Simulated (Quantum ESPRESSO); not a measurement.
```
CELL_PARAMETERS angstrom
      4.00407     0.00000     0.00000
     -2.00204     3.46763     0.00000
      0.00000     0.00000    19.60000
ATOMIC_POSITIONS crystal
  Se 0.00000 0.00000 0.86402
  Se 0.00000 0.00000 0.13598
  In 0.33333 0.66667 0.92923
  In 0.33333 0.66667 0.07077
```

The layer was cut from Materials Project entry mp-20485 and relaxed with PBEsol in a cell 19.6 Å high, with the Coulomb interaction truncated along z.

Task: What does PBE (stringent potentials; pw.x of Quantum ESPRESSO, ONCV potentials, without SOC) give for the electronic structure near the Fermi level?

Result: The PBE gap is indirect, 1.67 eV, from 73 % of the way from K to Γ to Γ; the smallest direct gap is 1.75 eV. Another valence extremum on the path lies within 0.02 eV, too close to call. The valence-band maximum lies 5.94 eV below the vacuum level. Spin-orbit splittings are left out.
